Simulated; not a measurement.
Ag:
```
CELL_PARAMETERS angstrom
      2.74680     0.00000     0.00000
     -1.37340     2.37880     0.00000
      0.00000     0.00000    26.00000
ATOMIC_POSITIONS crystal
  Ag 0.00000 0.00000 0.50000
```
The layer is periodic in x and y and isolated along z.

Relaxed with r²SCAN+D4. Special points in fractions of this cell's reciprocal vectors: Γ (0.000, 0.000, 0.000); M (0.500, 0.000, 0.000); K (0.333, 0.333, 0.000).

### Question
List the band energies nearest the Fermi level at these points for r²SCAN+D4 in a plane-wave PAW code.

### Answer
In eV from the Fermi level; about four levels below and three above (degenerate sets whole), none deeper than 8.9 eV; … stands for higher levels left out; points with the same levels are listed once.

| k | below | above |
|---|---|---|
| Γ | -4.51 -4.51 -3.54 -3.06 -3.06 | 0.94 … |
| M | -5.01 -3.43 -3.36 -2.31 | 2.23 … |
| K | -4.44 -4.44 -4.40 -4.40 -3.43 | … |

Space group P6/mmm (flat triangular-type). The layer was typed in or built on a layer type; whether it exists free-standing was not checked. It is flat by the symmetry kept. Symmetry was held in the r²SCAN+D4 relaxation; whether a distortion lowers the energy is not shown. No spin polarisation was allowed. The pairwise dispersion correction was not fitted to metals. Scalar-relativistic: spin–orbit coupling is off unless named, which matters more the heavier the elements.

Potentials: the later of the program's two PAW sets.
